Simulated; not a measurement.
The relaxed structure here is a generated cell of TiSi: the first start was made by placing the elements on the sites of a structure type, and the end was not matched to a known phase here, so it may be hypothetical.

A relaxed structure of TiSi. All values below come from r2SCAN (plane waves to 500 eV, PAW, scalar-relativistic).

```cif
data_Si4Ti4
_chemical_formula_sum 'Ti4 Si4'
_space_group_name_H-M_alt 'P 1'
_space_group_IT_number 1
_cell_length_a 4.93163
_cell_length_b 4.93163
_cell_length_c 4.93163
_cell_angle_alpha 96.347
_cell_angle_beta 96.347
_cell_angle_gamma 96.347
loop_
_space_group_symop_operation_xyz
  'x, y, z'
loop_
_atom_site_label
_atom_site_type_symbol
_atom_site_fract_x
_atom_site_fract_y
_atom_site_fract_z
_atom_site_occupancy
Ti1 Ti 0.65369 0.15890 0.88287 1
Ti2 Ti 0.15890 0.88287 0.65369 1
Ti3 Ti 0.30297 0.30297 0.30297 1
Ti4 Ti 0.88287 0.65369 0.15890 1
Si1 Si 0.39648 0.79722 0.16128 1
Si2 Si 0.79722 0.16128 0.39648 1
Si3 Si 0.65535 0.65535 0.65535 1
Si4 Si 0.16128 0.39648 0.79722 1
```

Q: Determine the symmetry and give the standard cell with its independent sites.

A: Space group R3, hexagonal axes (No. 146); a = b = 7.350 Å, c = 7.539 Å, α = β = 90.00°, γ = 120.00°

```
atom  site  symmetry       x       y       z
----  ----  --------  ------  ------  ------
Ti      9b         1  0.6510  0.0729  0.2318
Ti      3a        3.  0.0000  0.0000  0.3030
Si      9b         1  0.0430  0.3211  0.1183
Si      3a        3.  0.0000  0.0000  0.6553
```

Q: Give the shortest distances between elements (the closest pairs, up to four, under 3.6 Å).

A: Si–Ti 2.55 Å; Si–Si 2.59 Å; Ti–Ti 2.72 Å.

```yaml
volume_per_atom: 14.69 Å³
band_gap: no gap (metallic)
Density of states at the Fermi level: about 0.48 states/eV/atom (0.05 eV Fermi–Dirac broadening, 10×10×10 k-mesh)
```

No spin polarisation in the result.

It was reached from a disturbed copy of a P2₁3 (No. 198) cell (AFLOW prototype AB_cP8_198_a_a (B20, as in FeSi)), against which it lies -0.11 eV/atom.
